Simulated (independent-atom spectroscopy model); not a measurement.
# Ti₂O: ion backscattering

Material: Ti₂O, density 5.337 g/cm³ (from a cell in the Crystallography Open Database). Calculated for a thin film: kinematic factor at the mean atomic weight, Rutherford cross section in the laboratory frame with L'Ecuyer screening, area = atoms × cross section. Energy loss, isotope splitting and nuclear resonances are left out, resolution is ideal, and atoms about as light as the ion give no peak.

Conditions: 1 MeV ⁴He ions, scattering angle 150°.

```
energy (keV)  assignment  relative intensity  kinematic factor  cross section (b/sr)
         385           O                 6.0            0.3848                 0.340
         731          Ti               100.0            0.7314                  2.83
```

Question: How do the shares of the listed intensity compare with the atomic fractions?

Answer: Ti: 94.3 % of the intensity, 66.7 % of the atoms; O: 5.7 % of the intensity, 33.3 % of the atoms. The Rutherford cross section grows roughly as Z².
